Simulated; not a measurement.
SiGe (P-6m2), relaxed with PBE (plane waves, PAW): a = 3.5955 Å, b = 3.5955 Å, c = 3.2805 Å, α = 90.00°, β = 90.00°, γ = 120.00°.

```
Property              Result
--------------------  ------
ΔH_f (eV/atom)          0.42
B₀ by P(V) fit (GPa)    66.2
```

Problem. The same phase is relaxed and computed with PBEsol in the same code. What are the cell and these values now?

Solution. a = 3.5564 Å, b = 3.5564 Å, c = 3.2298 Å, α = 90.00°, β = 90.00°, γ = 120.00°.

- ΔH_f (eV/atom): 0.35
- B₀ by P(V) fit (GPa): 72.8

Constructed cells (a structure type filled with these elements, in neither database checked): SiGe, P-6m2 (Ge on 1a, Si on 1f). All cells were relaxed under the symmetry of their starts (and spin orders); stability against distortions was not tested throughout. Scalar-relativistic: spin–orbit coupling is off unless named, which matters more the heavier the elements.

Potentials: the earlier of the program's two PAW sets. The files were generated under PBE; for other functionals the program regenerates the frozen cores, and for LDA and PBEsol the local potential too.

The program is a plane-wave DFT code.

Formation energies count from the lowest solids of the elements computed at the same level, not from gases.
